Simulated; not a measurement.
# Ba3SrNb2O9, one structure, two calculations

Cell: a Materials Project structure (computed, not necessarily an observed phase), taken as it stands.

```cif
data_structure
_symmetry_space_group_name_H-M 'P 1'
_symmetry_Int_Tables_number 1
_cell_length_a 6.0494
_cell_length_b 6.0494
_cell_length_c 7.6993
_cell_angle_alpha 90.000
_cell_angle_beta 90.000
_cell_angle_gamma 120.000
_cell_volume 244.01
loop_
_atom_site_label
_atom_site_type_symbol
_atom_site_fract_x
_atom_site_fract_y
_atom_site_fract_z
_atom_site_occupancy
Ba1 Ba 0.00000 0.00000 0.00000 1
Ba2 Ba 0.66667 0.33333 0.29982 1
Ba3 Ba 0.33333 0.66667 0.70018 1
Sr4 Sr 0.00000 0.00000 0.50000 1
Nb5 Nb 0.66667 0.33333 0.83160 1
Nb6 Nb 0.33333 0.66667 0.16840 1
O7 O 0.35430 0.17715 0.69931 1
O8 O 0.82285 0.64570 0.69931 1
O9 O 0.82285 0.17715 0.69931 1
O10 O 0.64570 0.82285 0.30069 1
O11 O 0.17715 0.35430 0.30069 1
O12 O 0.17715 0.82285 0.30069 1
O13 O 0.50000 0.00000 0.00000 1
O14 O 0.50000 0.50000 0.00000 1
O15 O 0.00000 0.50000 0.00000 1
```

Sites (sets of like atoms) are named by element and the number of their first atom in this list.

First run. The numbers come from a DFT calculation (PBE, plane waves and PAW, scalar-relativistic, 420 eV cutoff, Γ-centred 4×4×3 k-points, Fermi–Dirac smearing 0.02 eV).

| site | atom | V_zz (10²¹ V/m²) | η |
| --- | --- | --- | --- |
| Ba1 | 1 | 0.68 | 0.00 |
| Ba2 | 2 | 3.54 | 0.00 |
| Sr | 4 | -7.29 | 0.00 |
| Nb | 5 | 2.61 | 0.00 |
| O7 | 7 | -1.78 | 0.19 |
| O13 | 13 | 2.31 | 0.30 |

Second run. The same atoms and settings, except that spin–orbit coupling is included (fully relativistic PAW files).

(1) Given the first result, estimate the second.

Results:

(1) 

| site | atom | V_zz | η | change of V_zz |
| --- | --- | --- | --- | --- |
| Ba1 | 1 | 0.68 | 0.00 | 0.00 |
| Ba2 | 2 | 3.54 | 0.00 | 0.00 |
| Sr | 4 | -7.29 | 0.00 | 0.00 |
| Nb | 5 | 2.62 | 0.00 | +0.01 |
| O7 | 7 | -1.78 | 0.19 | 0.00 |
| O13 | 13 | 2.31 | 0.30 | 0.00 |

No V_zz moves by more than 0.01.

For the first run: The largest force is 0.6 eV/Å, so the atoms aren't at the calculated equilibrium and relaxing them would move these values.
For the second run: The largest force is 0.6 eV/Å, so the atoms aren't at the calculated equilibrium and relaxing them would move these values.

Cost: of two timed runs behind this (inputs of 15 atoms), the shorter took 22 s of wall time and the longer 3.1 min, on one thread of Arm Neoverse V1. Launch command: `dft run input.yaml --threads 1 --pin off --max-ram 2560MiB --backend cpu --events-out ev --progress --plain --runs-dir out`. The hosts were shared, so the times are rough. The program was a development build.
